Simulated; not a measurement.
# Sb₂Se₃: do the settings matter for the field gradients?

Cell: a COD entry, atoms as given.

```
CELL_PARAMETERS angstrom
11.68000 0.00000 0.00000
0.00000 3.98000 0.00000
0.00000 0.00000 11.58000
ATOMIC_POSITIONS crystal
Sb 0.03050 0.25000 0.32800
Sb 0.46950 0.75000 0.82800
Sb 0.53050 0.25000 0.17200
Sb 0.96950 0.75000 0.67200
Sb 0.35220 0.25000 0.53970
Sb 0.14780 0.75000 0.03970
Sb 0.85220 0.25000 0.96030
Sb 0.64780 0.75000 0.46030
Se 0.21320 0.25000 0.19350
Se 0.28680 0.75000 0.69350
Se 0.71320 0.25000 0.30650
Se 0.78680 0.75000 0.80650
Se 0.86980 0.25000 0.55660
Se 0.63020 0.75000 0.05660
Se 0.36980 0.25000 0.94340
Se 0.13020 0.75000 0.44340
Se 0.05340 0.25000 0.87320
Se 0.44660 0.75000 0.37320
Se 0.55340 0.25000 0.62680
Se 0.94660 0.75000 0.12680
```

Atom numbers follow the list; atoms alike are taken as one site, whose name carries the number of the first.

Reference run. Computed with an electronic-structure code: DFT, PBE, plane waves and PAW, scalar-relativistic, 420 eV cutoff, Γ-centred 3×7×3 k-points, Fermi–Dirac smearing 0.02 eV.

**Question.** The input is changed as follows: `scf.occupations.method`: fermi_dirac → gaussian; `scf.occupations.width`: 0.02 → 0.2; `scf.mixing.preconditioner`: not typed → none; `crystal.symmetry`: not typed → {detect: false}. What happens to V_zz (10²¹ V/m²) and η?

**Answer.** 

```csv
site,atom,V_zz reference,η reference,V_zz changed,η changed
Sb1,1,-13.34,0.36,-13.34,0.36
Sb5,5,-18.51,0.00,-18.50,0.00
Se9,9,9.06,0.75,9.06,0.75
Se13,13,-28.6,0.28,-28.6,0.28
Se17,17,16.34,0.79,16.34,0.79
```

No V_zz moves by more than 0.01. SCF iterations: 8 and 11. In the changed run the smearing of 0.20 eV is wide against a gap of 1.0 eV, yet the gradients stay close to the reference.

On the reference run: At this cell the principal stresses reach 5 GPa in size with PBE, which can matter for small gradients. The largest force is 0.6 eV/Å, so the atoms aren't at the calculated equilibrium and relaxing them would move these values. Without spin–orbit coupling (the program notes it for Sb) the gradients can shift by some per cent, and by up to a factor of two, as the program warns. With these PAW files V_zz is typically within 2 to 3 % of all-electron values, but misses above 10 % occur on Sb.

Cost: of two timed runs behind this (inputs of 20 atoms), the shorter took 2.1 min of wall time and the longer 7.7 min, on 2 threads of Intel Xeon at 2.5 GHz (Skylake/Cascade Lake). Launch command: `dft run input.yaml --threads 2 --pin off --max-ram 5120MiB --backend cpu --events-out ev --progress --plain --runs-dir out`. The hosts were shared with other jobs. The program was a development build.
